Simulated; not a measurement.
Input and command of a calculation (plane waves; scalar-relativistic PAW potentials unless the input names others):

```yaml
crystal:
  lattice:
    - [0.0, 2.6400931435, 2.6400931435]
    - [2.6400931435, 0.0, 2.6400931435]
    - [2.6400931435, 2.6400931435, 0.0]
  atoms:
    - { symbol: Sb, position: [0.0, 0.0, 0.0] }
    - { symbol: C, position: [0.75, 0.75, 0.75] }
basis:
  ecutwfc: 420
kpoints:
  mp_grid: { grid: [1, 1, 1] }
hamiltonian:
  xc: pbe
scf:
  occupations: { method: gaussian, width: 0.1 }
  max_iter: 50
output:
  forces: true
  eigenvalues: true
  stress: true
```

```bash
dft run input.yaml --threads 1 --pin off --max-ram 2560MiB --backend cpu --events-out ev --progress --plain --runs-dir out
```

Abridged log:
```
Basis set: ecut = 420 eV, 725 PW (Γ), exchange–correlation on 50×50×50 points (8 copies of the dense FFT grid, shifted against one another)
Bands: 14, of which v1, the nominal top of the filled ones, is band 10 counted from 1 (9 counted from 0)
Symmetry: 24 space group operations
k-points: 1
SCF iter   1: F=—  HF=-6718.145987 eV  |F-HF|=—  |Δ(HF+E_count)|=         —  Δρ=1.32e-1  dr2=8.94e0  ethr=1.77e-3  ⟨swp⟩=5.0  Hψ=68  notcnv=0
SCF iter   2: F=—  HF=-6715.797083 eV  |F-HF|=—  |Δ(HF+E_count)|=    2.35e0  Δρ=2.79e-2  dr2=3.69e-1  ethr=1.77e-3  ⟨swp⟩=3.0  Hψ=35  notcnv=0
SCF iter   3: F=—  HF=-6715.746878 eV  |F-HF|=—  |Δ(HF+E_count)|=   5.02e-2  Δρ=9.60e-3  dr2=2.35e-2  ethr=1.77e-3  ⟨swp⟩=2.0  Hψ=22  notcnv=0
SCF iter   4: F=—  HF=-6715.753127 eV  |F-HF|=—  |Δ(HF+E_count)|=   6.25e-3  Δρ=2.82e-3  dr2=3.79e-3  ethr=1.24e-4  ⟨swp⟩=2.0  Hψ=21  notcnv=0
SCF iter   5: F=—  HF=-6715.752770 eV  |F-HF|=—  |Δ(HF+E_count)|=   3.56e-4  Δρ=1.26e-3  dr2=9.07e-4  ethr=2.00e-5  ⟨swp⟩=1.0  Hψ=14  notcnv=0
SCF iter   6: F=—  HF=-6715.752640 eV  |F-HF|=—  |Δ(HF+E_count)|=   1.30e-4  Δρ=3.72e-4  dr2=8.20e-5  ethr=4.77e-6  ⟨swp⟩=1.0  Hψ=14  notcnv=0
SCF iter   7: F=—  HF=-6715.752632 eV  |F-HF|=—  |Δ(HF+E_count)|=   8.24e-6  Δρ=2.39e-5  dr2=2.04e-7  ethr=4.31e-7  ⟨swp⟩=2.0  Hψ=17  notcnv=0
SCF iter   8: F=-6715.752632 eV  HF=-6715.752632 eV  |F-HF|=4.47e-10  |Δ(HF+E_count)|=   2.09e-7  Δρ=3.75e-6  dr2=2.20e-9  ethr=5.26e-10  ⟨swp⟩=5.0  Hψ=67  notcnv=0
SCF 1 converged in 8 iterations: F = -6715.752632 eV  dr2 = 2.20e-9
SCF converged after 8 iterations
Free energy (F): -6715.752632 eV
Harris-Foulkes:  -6715.752632 eV  (|F-HF|=4.47e-10)
Internal energy: -6715.646629 eV  (E = F + TS)
E sigma→0 (E₀):  -6715.699630 eV
Entropy (-TS):   -0.106003 eV (-53.001 meV/atom)
Fermi energy:    10.877957 eV
--- Forces (eV/Å), atoms counted from 1 ---
  atom   1  Sb     0.00000000     0.00000000     0.00000000
  atom   2  C      0.00000000     0.00000000     0.00000000
--- Stress (GPa, compression-positive) ---
       89.425489       0.000000       0.000000
        0.000000      89.425489       0.000000
        0.000000       0.000000      89.425489
  P = ⅓ Tr σ = 89.4255 GPa (894.255 kbar)
```

Q: What is wrong with this input?

A: The fault is one k-point for a small cell (kpoints.mp_grid.grid: [18, 18, 18] → [1, 1, 1], the first being the value of the sound run). Setting it back cures it. The run converged all the same, with an energy at zero smearing 8.3 eV/atom above the reference's, pressure 89.43 GPa, largest force 0.000 eV/Å, no gap on the mesh, so convergence alone doesn't show that an input is right. A reference run on usual settings, whose relaxation ended at this geometry, converged, and the end of its own relaxation has pressure -0.02 GPa, largest force 0.000 eV/Å, no gap on the mesh.

Time and hardware: of two timed runs behind this (inputs of 2 atoms), the shorter took 1.7 s of wall time and the longer 82 s, on one thread (processor not recorded). Of these: PBE cell relaxation, 82 s. The program was a development build.
